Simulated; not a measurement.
HfS$_{2}$ (CdI2 type, P-3m1), the unnamed program at the r²SCAN level (PAW), all energies at zero smearing, with the estimated change up to a 700 eV cutoff added, with one set of potentials and settings (totals compare only within such a set). Cell of 3 atoms (1 Hf, 2 S): -17550.110 eV.

| element | reference phase | E (eV/atom) |
|---|---|---|
| Hf | P6_3/mmc, 2 atoms in the cell | -15733.0631 |
| S | P2/c, 32 atoms in the cell | -905.8156 |

Formation energy per atom, worked out: (-17550.110 − 1×(-15733.0631) − 2×(-905.8156))/3 = -1.805 eV/atom (-174 kJ per mol of atoms), at 0 K, without zero-point energy or fitted corrections.

Symmetry was held in the r²SCAN relaxation. No spin polarisation was allowed. A crystal of weakly bound layers computed without a dispersion correction: the cell and the soft elastic constants depend strongly on that. The references are the lowest solids computed at this level, not always the standard phases. Scalar-relativistic: spin–orbit coupling is off unless named, which matters more the heavier the elements.

Potentials: the later of the program's two PAW sets.
